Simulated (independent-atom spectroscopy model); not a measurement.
Calculated: specular X-ray reflectivity by Parratt recursion with Névot-Croce roughness and Henke factors; no beam divergence or background; θ is the grazing angle of incidence, not 2θ. Photon energy 8047.8 eV (λ = 1.5406 Å).

Q: A film of Nb₂O₅ lies on Al₂O₃ (density 3.95 g/cm³, roughness 0.19 nm). What thickness, density and surface roughness give this curve?

```
θ (°)  log₁₀ R
  0.1    -0.01
 0.15    -0.02
  0.2    -0.04
 0.25    -0.07
  0.3    -0.83
 0.35    -1.16
  0.4    -1.68
 0.45    -1.84
  0.5    -2.02
 0.55    -2.34
  0.6    -2.51
 0.65    -2.56
  0.7    -2.73
 0.75    -2.97
  0.8    -3.04
 0.85    -3.07
  0.9    -3.23
 0.95    -3.43
    1    -3.46
 1.05    -3.47
  1.1    -3.62
 1.15    -3.79
  1.2    -3.81
 1.25    -3.81
  1.3    -3.94
 1.35    -4.10
  1.4    -4.11
 1.45    -4.10
  1.5    -4.22
 1.55    -4.38
  1.6    -4.38
 1.65    -4.36
  1.7    -4.46
 1.75    -4.62
  1.8    -4.63
 1.85    -4.60
  1.9    -4.69
 1.95    -4.85
    2    -4.87
 2.05    -4.82
  2.1    -4.89
 2.15    -5.05
  2.2    -5.09
 2.25    -5.03
  2.3    -5.09
 2.35    -5.25
  2.4    -5.30
 2.45    -5.23
  2.5    -5.27
 2.55    -5.43
```

A: The curve was made with thickness 21.4 nm, density 3.96 g/cm³ and roughness 0.24 nm. In a fit the fringe spacing fixes the thickness, the fringe contrast, and the critical angle where the film's is the higher one, the density, and the decay at high angle the roughness. Three successive clear minima on this grid, from 2° to 2.4°, give λ/(2Δsin θ) ≈ 22 nm without a refraction correction.
